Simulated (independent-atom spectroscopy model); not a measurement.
# X-ray reflectivity of IrO₂ / V / ZrO₂ / Si

Simulated: specular X-ray reflectivity by Parratt recursion with Névot-Croce roughness and Henke factors; no beam divergence or background; θ is the grazing angle of incidence, not 2θ. Photon energy 8047.8 eV; layers from the top.

```csv
layer,density (g/cm³),thickness (nm),roughness of its top (nm)
IrO₂,10.32,44.7,0.3
V,5.56,3.26,0.92
ZrO₂,5.25,30.3,0.97
Si,2.33,substrate,0.4
```

(θ (°), log₁₀ R): (0.060, -0.01), (0.070, -0.01), (0.080, -0.01), (0.090, -0.02), (0.100, -0.02), (0.110, -0.02), (0.120, -0.02), (0.130, -0.02), (0.140, -0.02), (0.150, -0.03), (0.160, -0.03), (0.170, -0.03), (0.180, -0.03), (0.190, -0.03), (0.200, -0.04), (0.210, -0.04), (0.220, -0.04), (0.230, -0.05), (0.240, -0.05), (0.250, -0.05), (0.260, -0.05), (0.270, -0.06), (0.280, -0.06), (0.290, -0.07), (0.300, -0.07), (0.310, -0.08), (0.320, -0.08), (0.330, -0.09), (0.340, -0.10), (0.350, -0.11), (0.360, -0.12), (0.370, -0.13), (0.380, -0.15), (0.390, -0.18), (0.400, -0.22), (0.410, -0.29), (0.420, -0.40), (0.430, -0.51), (0.440, -0.61), (0.450, -0.75)

The reflectivity stays below one half from 0.42° on. Away from its ends the grid shows no minima deeper than 0.02 in log₁₀ R, and log₁₀ R is -0.7 at 0.45°.
